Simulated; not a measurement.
An input:

Input:
```yaml
crystal:
  lattice:
    - [0.0, 2.068446, 2.068446]
    - [2.068446, 0.0, 2.068446]
    - [2.068446, 2.068446, 0.0]
  atoms:
    - { symbol: N, position: [0.0, 0.0, 0.0] }
    - { symbol: Ga, position: [0.5, 0.5, 0.5] }
kpoints:
  mp_grid: { grid: [10, 10, 10] }
basis: { xc_grid: 2 }
hamiltonian:
  xc: pbesol
  pseudopotentials: { kind: paw }
scf:
  occupations: { method: gaussian, width: 0.05 }
relax:
  f_tol: 0.02
  max_steps: 150
  cell: {}
output: { eigenvalues: true }
```

Question: How many symmetry operations and irreducible k-points will the run report?

Answer: 48 operations, 47 of 1000 k-points.

Question: With a cutoff of 420 eV, how many plane waves at Γ in the starting cell?

Answer: 331.

It took very roughly 10 core-seconds on shared server cores.

Space group Fm-3m (rock salt). This is a known high-pressure phase of the composition, computed here at zero pressure and temperature. The cell was relaxed with PBEsol under the symmetry of its start; whether a distortion lowers the energy is not shown.

Potentials: the later of the program's two PAW sets.

The program is a plane-wave DFT code.
